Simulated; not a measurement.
YH2Si2:
```yaml
crystal:
  lattice:
    - [3.21146, 0.00000, 0.00000]
    - [-1.60573, 2.78121, 0.00000]
    - [0.00000, 0.00000, 41.00000]
  atoms:
    - { symbol: H, position: [0.33333, 0.66667, 0.40764] }
    - { symbol: Si, position: [0.33333, 0.66667, 0.44426] }
    - { symbol: Y, position: [0.00000, 0.00000, 0.50000] }
    - { symbol: Si, position: [0.66667, 0.33333, 0.55574] }
    - { symbol: H, position: [0.66667, 0.33333, 0.59236] }
```
Free-standing layer in the xy plane with vacuum along z and no interaction between images.

In-plane strain on the PBE-relaxed layer, atoms relaxed; plane-wave PAW PBE. Strained cells keep their symmetry and size, so buckling under compression is not allowed; words on stability below refer to the unstrained layer.

| strain x / y (%) | ΔE (meV/atom) | tension xx (N/m) | tension yy (N/m) | thickness (Å) | work function (eV) |
|---|---|---|---|---|---|
| -4 / -4 | ? | ? | ? | ? | ? |
| -2 / -2 | 3.8 | -1.76 | -1.76 | 7.63 | 4.71 |
| -1 / 0 | ? | ? | ? | ? | ? |
| 0 / 0 | 0.0 | 0.00 | 0.00 | 7.57 | 4.73 |
| 1 / 0 | 0.3 | 0.58 | 0.28 | 7.56 | 4.72 |
| 2 / 2 | 3.6 | 1.50 | 1.50 | 7.52 | 4.72 |
| 4 / 4 | 13.3 | 2.64 | 2.64 | 7.47 | 4.75 |

Question: Fill in the missing entries.

Answer: 
- -1 / 0, ΔE (meV/atom): 0.3
- -1 / 0, tension xx (N/m): -0.58
- -1 / 0, tension yy (N/m): -0.27
- -1 / 0, thickness (Å): 7.59
- -1 / 0, work function (eV): 4.73
- -4 / -4, ΔE (meV/atom): 16.3
- -4 / -4, tension xx (N/m): -4.10
- -4 / -4, tension yy (N/m): -4.10
- -4 / -4, thickness (Å): 7.67
- -4 / -4, work function (eV): 4.63

Space group P-3m1 (H-capped MSi2 (111) trilayer-type). The layer was typed in or built on a layer type; whether it exists free-standing was not checked. The PBE relaxation kept the symmetry of its start; whether a distortion lowers the energy is not shown. The run is not spin-polarised.

Potentials: the later of the program's two PAW sets.
